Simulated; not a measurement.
ErCu:
```
CELL_PARAMETERS angstrom
      3.41267     0.00000     0.00000
      0.00000     3.41267     0.00000
      0.00000     0.00000     3.41267
ATOMIC_POSITIONS crystal
  Cu 0.00000 0.00000 0.00000
  Er 0.50000 0.50000 0.50000
```
Starting moments (μB, in the order of the atoms Cu Er): 0.0 2.9.

Relaxed with r²SCAN. Special points in fractions of this cell's reciprocal vectors: Γ (0.000, 0.000, 0.000); X (0.000, 0.500, 0.000); M (0.500, 0.500, 0.000); R (0.500, 0.500, 0.500).

Problem. List the band energies nearest the Fermi level at these points for r²SCAN in a plane-wave PAW code.

Solution. In eV from the Fermi level; about four levels below and three above (degenerate sets whole), none deeper than 8.9 eV; points with the same levels are listed once.

```json
[
 {"k": "Γ ↑", "below": "-3.84 -3.84 -3.01 -3.01 -3.01", "above": "0.81 0.81 5.76 5.76 5.76"},
 {"k": "X ↑", "below": "-3.04 -3.02 -2.86 -2.14", "above": "0.73 2.18 2.18"},
 {"k": "M ↑", "below": "-3.32 -3.32 -2.70 -2.11", "above": "0.58 0.58 1.14"},
 {"k": "R ↑", "below": "-2.69 -2.69 -1.81 -1.81 -1.81", "above": "2.19 7.14 7.14 7.14"},
 {"k": "Γ ↓", "below": "-3.28 -3.01 -3.01 -3.01", "above": "0.31 0.31 0.31"},
 {"k": "X ↓", "below": "-3.00 -2.87 -2.74 -2.07", "above": "0.30 0.37 0.43"},
 {"k": "M ↓", "below": "-3.21 -2.70 -2.07 -0.04", "above": "0.10 0.44 1.07"},
 {"k": "R ↓", "below": "-2.69 -2.69 -1.64 -1.64 -1.64", "above": "0.39 0.39 0.39"}
]
```

Space group Pm-3m (CsCl type). The workflow started from an entry of the Crystallography Open Database (COD). Whether it is the stable phase at ambient conditions was not checked. The r²SCAN relaxation kept the symmetry of its start; whether a distortion lowers the energy is not shown. The final state is ferromagnetic, the only order run, not a proven ground state. The 4f shell is in the valence, and the state reached may lie above the lowest one. Other orbital occupations within this spin state were not tried. No Hubbard U is applied. Spin–orbit coupling is left out wherever it is not named.

Potentials: the later of the program's two PAW sets.
